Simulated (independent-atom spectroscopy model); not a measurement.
# X-ray reflectivity of La / Si₃N₄ / Be / Si / Al₂O₃

Model calculation of the specular X-ray reflectivity by Parratt recursion with Névot-Croce roughness and Henke factors; no beam divergence or background; θ is the grazing angle of incidence, not 2θ. Photon energy 8047.8 eV; layers from the top.

| layer | density (g/cm³) | thickness (nm) | roughness of its top (nm) |
| --- | --- | --- | --- |
| La | 5.87 | 3.05 | 0.54 |
| Si₃N₄ | 2.95 | 2.6 | 0.74 |
| Be | 1.75 | 7.47 | 0.14 |
| Si | 2.22 | 20.7 | 0.13 |
| Al₂O₃ | 3.95 | substrate | 0.14 |

(θ (°), log₁₀ R): (0.080, -0.04), (0.110, -0.06), (0.140, -0.08), (0.170, -0.11), (0.200, -0.16), (0.230, -0.71), (0.260, -0.20), (0.290, -0.63), (0.320, -0.58), (0.350, -0.88), (0.380, -1.40), (0.410, -1.20), (0.440, -1.17), (0.470, -1.50), (0.500, -2.02), (0.530, -1.85), (0.560, -1.76), (0.590, -2.04), (0.620, -2.47), (0.650, -2.24), (0.680, -2.11), (0.710, -2.32), (0.740, -2.84), (0.770, -2.88), (0.800, -2.66), (0.830, -2.84), (0.860, -3.55), (0.890, -3.32), (0.920, -2.90), (0.950, -2.94), (0.980, -3.29), (1.010, -3.32), (1.040, -3.01), (1.070, -2.98), (1.100, -3.27), (1.130, -3.76), (1.160, -3.54), (1.190, -3.35), (1.220, -3.53), (1.250, -4.10), (1.280, -3.98), (1.310, -3.60), (1.340, -3.61), (1.370, -4.00), (1.400, -4.67), (1.430, -4.27), (1.460, -4.10), (1.490, -4.35), (1.520, -4.95), (1.550, -4.88)

The reflectivity stays below one half from 0.29° on. Away from its ends the grid shows 12 minima deeper than 0.02 in log₁₀ R, and log₁₀ R is -4.9 at 1.55°.
